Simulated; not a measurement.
LaC:
```yaml
crystal:
  lattice:
    - [0.00000, 2.67481, 2.67481]
    - [2.67481, 0.00000, 2.67481]
    - [2.67481, 2.67481, 0.00000]
  atoms:
    - { symbol: La, position: [0.00000, 0.00000, 0.00000] }
    - { symbol: C, position: [0.50000, 0.50000, 0.50000] }
```

Relaxed with PBEsol. Special points in fractions of this cell's reciprocal vectors: Γ (0.000, 0.000, 0.000); X (0.500, 0.000, 0.500); U (0.625, 0.250, 0.625); K (0.375, 0.375, 0.750); L (0.500, 0.500, 0.500); W (0.500, 0.250, 0.750).

**Question.** List the band energies nearest the Fermi level at these points for DFT-PBEsol with PAW potentials.

**Answer.** In eV from the Fermi level; about four levels below and three above (degenerate sets whole), none deeper than 8.9 eV; points with the same levels are listed once.

| k | below | above |
|---|---|---|
| Γ | -8.71 | 0.46 0.46 0.46 |
| X | -8.71 -0.09 | 0.74 0.74 0.82 |
| U | -7.97 -0.90 -0.28 | 0.42 1.83 3.61 |
| L | -6.45 -2.78 -1.47 -1.47 | 3.33 3.61 3.61 |
| W | -7.87 -1.24 | 0.17 0.17 2.78 2.78 |

Space group Fm-3m (rock salt). The start of the workflow was typed in or built on a structure type; neither database checked (COD, Materials Project) lists it. Whether it is the stable phase at ambient conditions was not checked. The PBEsol relaxation kept the symmetry of its start. At this level the phase is dynamically unstable (imaginary phonons). Its formation energy is positive at this level, so the cell may be metastable or incomplete. Spin–orbit coupling is left out wherever it is not named.

Potentials: the earlier of the program's two PAW sets. The files were generated under PBE; for other functionals the program regenerates the frozen cores, and for LDA and PBEsol the local potential too.
